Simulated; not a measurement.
The relaxed structure here is a generated cell of Ge: the first start was made by placing the elements on the sites of a structure type, and the end was not matched to a known phase here, so it may be hypothetical. Known forms of Ge include space group No. 227.

A relaxed structure of Ge. Space group P6₃/mmc (No. 194), AFLOW prototype A_hP4_194_f (as in C). The numbers are results of r2SCAN (plane waves to 500 eV, PAW, scalar-relativistic), not measurements.

```cif
data_Ge4
_chemical_formula_sum 'Ge4'
_space_group_name_H-M_alt 'P63/mmc'
_space_group_IT_number 194
_space_group_name_Hall '-P 6c 2c'
_cell_length_a 3.99480
_cell_length_b 3.99480
_cell_length_c 6.59885
_cell_angle_alpha 90.000
_cell_angle_beta 90.000
_cell_angle_gamma 120.000
loop_
_atom_site_label
_atom_site_type_symbol
_atom_site_symmetry_multiplicity
_atom_site_Wyckoff_symbol
_atom_site_fract_x
_atom_site_fract_y
_atom_site_fract_z
_atom_site_occupancy
Ge1 Ge 4 f 0.33333 0.66667 0.06298 1
```

- Volume per atom = 22.80 Å³
- Band gap = 0.10 eV, direct at Γ (no spin-orbit coupling)
- Shortest distances = Ge–Ge 2.45 Å
- k-mesh = 10×10×5

Band energies at high-symmetry points (eV from the VBM; labels of this space group; no spin-orbit coupling), from −5 eV up to 2.5 eV:

| point | energies |
|---|---|
| Γ | -1.68 -1.68 -0.30 0.00 0.00 0.10 0.29 2.31 2.31 |
| M | -4.87 -3.34 -3.02 -1.65 0.64 1.84 |
| K | -3.72 -3.72 -3.45 1.55 |
| A | -1.02 -1.02 -1.02 -1.02 0.88 0.88 |
| L | -2.78 -2.78 -2.65 -2.65 0.64 0.64 2.27 2.27 |
| H | -4.57 -4.57 -2.26 -2.26 1.41 1.41 |

No spin polarisation in the result.

The run could not lose the symmetry of its start; a randomly shaken copy of 8 atoms returns to this structure.
